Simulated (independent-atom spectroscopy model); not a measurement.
Calculated thin-foil intensities (RBEB ionisation, xraylib yields and rates) for an ideal detector. Only a fixed set of main lines is modelled (Kα, Kβ; from Sc Lℓ, Lη, Lα, Lβ1-4,6,15, Lγ1-3; from Gd Mα and Mβ, which are rough), and Siegbahn partners within 80 eV are merged at their weighted mean. Lines under 0.5 % are left out. Conditions: 300 keV beam, spectrum up to 40 keV.

Task: Every element of the compound shows at least one peak. Which elements are present, and in what ratio?

| energy (keV) | relative intensity |
| --- | --- |
| 0.277 | 30.9 |
| 1.582 | 100.0 |
| 1.633 | 27.8 |
| 1.837 | 38.3 |
| 1.901 | 11.9 |
| 6.753 | 2.6 |
| 7.604 | 0.77 |
| 7.650 | 58.8 |
| 7.857 | 0.69 |
| 8.607 | 5.0 |
| 8.646 | 16.2 |
| 8.709 | 25.6 |
| 8.738 | 0.62 |
| 8.847 | 6.5 |
| 9.048 | 10.1 |
| 9.845 | 1.0 |
| 10.010 | 6.9 |
| 10.144 | 4.6 |
| 10.159 | 1.3 |
| 10.274 | 2.9 |
| 10.490 | 2.8 |
| 11.685 | 1.3 |
| 12.050 | 0.58 |

In this model the signal per atom, relative to the largest, is 0.221 for the peak at 0.277, 1.00 for the peak at 1.582, 0.957 for the peak at 1.837.

Result: Lu₅Re₂C₇. Assignments: 0.277 C Kα1,2, 1.582 Lu Mα1,2, 1.633 Lu Mβ, 1.837 Re Mα1,2, 1.901 Re Mβ, 6.753 Lu Lℓ, 7.604 Re Lℓ, 7.650 Lu Lα1,2, 7.857 Lu Lη, 8.607 Lu Lβ4, 8.646 Re Lα1,2, 8.709 Lu Lβ1, 8.738 Lu Lβ6, 8.847 Lu Lβ3, 9.048 Lu Lβ2,15, 9.845 Re Lβ4, 10.010 Re Lβ1, 10.144 Lu Lγ1, 10.159 Re Lβ3, 10.274 Re Lβ2,15, 10.490 Lu Lγ2,3, 11.685 Re Lγ1, 12.050 Re Lγ2,3. Intensity over signal per atom gives C 30.9/0.221 ≈ 140, Lu 100.0/1.00 ≈ 100, Re 38.3/0.957 ≈ 40, in the ratio 7 : 5 : 2.
